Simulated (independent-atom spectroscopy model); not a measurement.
Calculated core-loss signals from Born partial cross sections, each subshell integrated from its own tabulated edge; fine structure, white lines and giant resonances are missing. Listed are K, p, d and f edges from 35 to 3200 eV; where a pair is split by more than 0.35 of the window only the lower edge is given, and overlap of windows is ignored. Conditions: 300 keV beam, collection semi-angle 10 mrad, window 50 eV.

Task: Every element of the compound shows at least one peak. Which elements are present, and in what ratio?

```tsv
edge (eV)	relative intensity
40	100.0
260	6.8
447	2.0
685	12.2
1883	0.30
2367	0.081
```

In this model the signal per atom, relative to the largest, is 1.00 for the peak at 40, 0.0174 for the peak at 685.

Result: ReF₇. Assignments: 40 Re N6,7, 260 Re N4,5, 447 Re N3, 685 F K, 1883 Re M5, 2367 Re M3. Intensity over signal per atom gives Re 100.0/1.00 ≈ 100, F 12.2/0.0174 ≈ 700, in the ratio 1 : 7.
